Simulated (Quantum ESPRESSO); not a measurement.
Ba2CaMoO6, space group I4/mmm (No. 139):

```
CELL_PARAMETERS angstrom
      0.00000     4.20782     4.33533
      4.20782     0.00000     4.33533
      4.20782     4.20782     0.00000
ATOMIC_POSITIONS crystal
  Ba 0.75000 0.75000 0.75000
  Ba 0.25000 0.25000 0.25000
  Ca 0.00000 0.00000 0.00000
  Mo 0.50000 0.50000 0.50000
  O  0.72619 0.72619 0.27381
  O  0.27381 0.27381 0.72619
  O  0.27095 0.72905 0.72905
  O  0.72905 0.27095 0.27095
  O  0.72905 0.27095 0.72905
  O  0.27095 0.72905 0.27095
```
The cell was made here from a computed Materials Project entry: strained by +2 % along the cube axis and by -1 % across it, atoms relaxed (PBE without dispersion, pw.x of a modified build of Quantum ESPRESSO, symmetry kept). The parent is Ba2CaMoO6 in Fm-3m; whether this form has been observed was not checked. Stability against distortions was not tested. The run has no spin polarisation.

```tsv
site	Wyckoff letter	site symmetry
Ba	d	-4m2
Ca	a	4/mmm
Mo	b	4/mmm
O1	e	4mm
O2	h	m2m
```

Cores are frozen. Against all-electron runs on small test molecules, this scheme's |Vzz| missed by +6 % on Mo, −2 to +6 % on O. Ca had no test against all-electron runs.

Problem. Where does symmetry force the field gradient to vanish or to be axial, and what does the PAW reconstruction of the field gradient on a scalar-relativistic PBE ground state (Quantum ESPRESSO, JTH datasets) give?

Solution. 
```json
[
 {"site": "Ba", "by symmetry": "axial, η = 0 (an axis of order 3 or more)", "Vzz (a.u.)": "under 0.02", "η_Q": "–"},
 {"site": "Ca", "by symmetry": "axial, η = 0 (an axis of order 3 or more)", "Vzz (a.u.)": "0.224", "η_Q": "0.00"},
 {"site": "Mo", "by symmetry": "axial, η = 0 (an axis of order 3 or more)", "Vzz (a.u.)": "0.512", "η_Q": "0.00"},
 {"site": "O1", "by symmetry": "axial, η = 0 (an axis of order 3 or more)", "Vzz (a.u.)": "0.036", "η_Q": "0.00"},
 {"site": "O2", "by symmetry": "η is free", "Vzz (a.u.)": "0.093", "η_Q": "0.83"}
]
```
